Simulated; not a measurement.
## Stress against strain in RbLuO2

```xyz
4
Lattice="1.7000 0.9815 6.3833 -1.7000 0.9815 6.3833 0.0000 -1.9630 6.3833" Properties=species:S:1:pos:R:3 pbc="T T T"
Rb    0.0000    0.0000    0.0000
Lu    0.0000    0.0000    9.5750
O     0.0000    0.0000    4.2704
O     0.0000    0.0000   14.8795
```

Atom numbers follow the list: Rb1, Lu2, O3, O4.

The cell is COD entry 1528053, as deposited and not checked against the literature; nothing was relaxed.

No spin–orbit coupling, which matters for the heavy atoms here.

All numbers below come from an electronic-structure code, DFT, PBEsol, all-electron LAPW, scalar-relativistic.

Settings: a Γ-centred 10×10×10 k mesh, Fermi–Dirac smearing of 0.03 eV, basis error target 1 meV/atom, no spin polarisation.

The strain is applied along the Cartesian axes of the cell as listed (the other components stay zero). Fractional coordinates are held (clamped ions).

σ is the change of stress from the unstrained cell, whose pressure is 0.99 GPa (positive in compression); in σ tension is positive, so slopes are stress–strain coefficients at that pressure.

Only quantities that a quadratic follows smoothly over the whole series are listed; rougher ones are left out.

| εzz | σzz (GPa) | σxx (GPa) |
| --- | --- | --- |
| -0.0200 | -3.79 | -1.24 |
| -0.0100 | -1.87 | -0.59 |
| 0.0000 | 0.00 | 0.00 |
| 0.0200 | 3.57 | 1.03 |

Question: Fit the series and read off the stiffness at zero strain.

Answer: Least-squares fits y = p0 + p1 x + p2 x² to the rows give σzz (GPa): p1 = 184, p2 = -270; σxx (GPa): p1 = 56.7, p2 = -270. So C33 = 184 GPa and C13 = 57 GPa, for these axes.

Question: One run, at εzz = 0.0100, is withheld. Predict its row.

Answer: The fits give 1.81, 0.54; the run gave 1.81, 0.54.

Run times: 5 timed runs behind this (inputs of 4 atoms) took 3.5 to 3.8 min of wall time each (median 3.6 min), on one thread of Arm Neoverse V1. Launch command: `dft run input.yaml --threads 1 --pin off --max-ram 4096MiB --backend cpu --events-out ev --progress --plain --runs-dir out`. The hosts were shared with other jobs. The program was a development build.
